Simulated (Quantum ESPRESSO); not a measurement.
## Electric field gradients in CaSnF$_{6}$ (changed cell)

```yaml
crystal:
  lattice:
    - [0.00000, 4.21892, 4.21892]
    - [4.21892, 0.00000, 4.21892]
    - [4.21892, 4.21892, 0.00000]
  atoms:
    - { symbol: Ca, position: [0.00000, 0.00000, 0.00000] }
    - { symbol: Sn, position: [0.50000, 0.50000, 0.50000] }
    - { symbol: F, position: [0.72920, 0.72920, 0.27080] }
    - { symbol: F, position: [0.27080, 0.27080, 0.72920] }
    - { symbol: F, position: [0.27080, 0.72920, 0.72920] }
    - { symbol: F, position: [0.72920, 0.27080, 0.27080] }
    - { symbol: F, position: [0.72920, 0.27080, 0.72920] }
    - { symbol: F, position: [0.27080, 0.72920, 0.27080] }
```
The cell was made here from a computed Materials Project entry: F3 and its equivalents moved by 0.04 Å along (0.00, 0.00, -1.00), space group kept. The parent is CaSnF6 in Fm-3m; whether this form has been observed was not checked. Stability against distortions was not tested.

Convention: |Vzz| is the largest principal value, η_Q = (Vxx − Vyy)/Vzz, |C_Q| = |eQVzz/h|. Cores are frozen. Against all-electron runs on small test molecules, this scheme's |Vzz| missed by −6 to +4 % (−29 % in KF) on F.

Quadrupole moments taken as inputs (sizes, barn, from the tables of PySCF and pymatgen): ⁴³Ca 0.0408.

What do the calculations give at each independent site (field gradients by PBE PAW (JTH datasets; density from pw.x of a modified build of Quantum ESPRESSO, gradients reconstructed from it by a script), 22.5 Ha, k-mesh 5×5×5 through Γ)?


```tsv
site	site symmetry	Vzz (a.u.)	η_Q	∣C_Q∣ (MHz)
Ca (atom 1)	m-3m	0	–	0 (⁴³Ca)
Sn (atom 2)	m-3m	0	–	–
F (atoms 3, 4, 5, 6, 7, 8)	4mm	1.252	0.00	–
```
